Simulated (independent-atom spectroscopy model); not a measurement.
EuGa₂Sb₂: photoelectron survey

Material: EuGa₂Sb₂, density 6.664 g/cm³ (from a DFT-relaxed cell). Peak areas are calculated for a homogeneous solid (computed cross sections, dipole angular factors, TPP-2M paths, tabulated binding energies of the elements, no chemical shifts). The TPP-2M gap parameter is set to 0, which shortens the paths if the solid is an insulator. Listed are full shells bound by more than 14 eV, with kinetic energy above 150 eV and area above 1 % of the strongest (a doublet is listed only if both partners pass the cuts on binding and kinetic energy, and then whole if its stronger partner passes 1 %); Auger lines and the 2s levels of N, O and F are left out, and shallow levels are bands in real solids.

Conditions: photon energy 1486.7 eV, 54.7° between source and analyser.

Peaks as binding energy (eV) (assignment, relative intensity): 18.7 (Ga 3d, 9.3), 22.0 (Eu 5p, 3.3), 32.0 (Eu 5s, 1.1), 32.1 (Sb 4d5/2, 15.8), 33.3 (Sb 4d3/2, 11.0), 95.6 (Sb 4p, 23.7), 100.0 (Ga 3p3/2, 17.4), 103.5 (Ga 3p1/2, 9.0), 127.7 (Eu 4d5/2, 23.1), 133.0 (Eu 4d3/2, 16.0), 153.2 (Sb 4s, 6.8), 159.5 (Ga 3s, 9.1), 257.0 (Eu 4p3/2, 14.0), 284.0 (Eu 4p1/2, 6.4), 360.0 (Eu 4s, 5.2), 528.2 (Sb 3d5/2, 100.0), 537.5 (Sb 3d3/2, 68.6), 766.4 (Sb 3p3/2, 49.8), 812.7 (Sb 3p1/2, 23.0), 940.0 (Sb 3s, 14.2), 1116.4 (Ga 2p3/2, 67.2), 1127.5 (Eu 3d5/2, 66.2), 1143.2 (Ga 2p1/2, 33.0), 1158.6 (Eu 3d3/2, 43.3), 1299.0 (Ga 2s, 12.9).
